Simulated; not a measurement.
Relaxed-ion elastic tensor of BeTe (NiAs type, space group No. 194) in GPa (Voigt order), plane-wave PAW PBEsol; density 6.07 g/cm³, 18.70 Å³ per atom.

```
 114  52.1  50.9   0.0   0.0   0.0
52.1   114  50.9   0.0   0.0   0.0
50.9  50.9   122   0.0   0.0   0.0
 0.0   0.0   0.0  13.0   0.0   0.0
 0.0   0.0   0.0   0.0  13.0   0.0
 0.0   0.0   0.0   0.0   0.0  30.8
```

### Question
Is the crystal mechanically stable?

### Answer
Yes: the smallest eigenvalue of C is 13.0 GPa.

### Question
Work out the Voigt, Reuss and Hill averages.

### Answer
K_V = 73.0, K_R = 72.9, K_H = 73.0; G_V = 24.4, G_R = 20.2, G_H = 22.3 GPa.

### Question
Give Young's modulus, Poisson's ratio, Pugh's ratio and the universal anisotropy index.

### Answer
E = 9KG/(3K + G) = 60.6 GPa; ν = 0.36; K/G = 3.28 (ductile by the Pugh limit of 1.75); A_U = 5G_V/G_R + K_V/K_R − 6 = 1.05.

### Question
Estimate the sound speeds and the Debye temperature.

### Answer
v_l = √((K + 4G/3)/ρ) = 4110 m/s, v_t = √(G/ρ) = 1920 m/s, mean 2160 m/s; Θ = (h/k)(3n/4πV)^(1/3) v_m = 242 K.

### Question
How much does each axis shrink under pressure?

### Answer
Linear compressibilities β_i = Σ_j S_ij (j = 1 to 3): x 4.7, y 4.7, z 4.3 per TPa.

Space group P6_3/mmc (NiAs type). This is a known high-pressure phase of the composition, computed here at zero pressure and temperature. The cell was relaxed with PBEsol under the symmetry of its start. At this level the phase is dynamically unstable (imaginary phonons). As this level gives no gap, shear constants depend on the k-mesh and smearing (Fermi–Dirac, 0.1 eV here). Spin–orbit coupling is left out wherever it is not named.

Potentials: the earlier of the program's two PAW sets. The files were generated under PBE; for other functionals the program regenerates the frozen cores, and for LDA and PBEsol the local potential too.
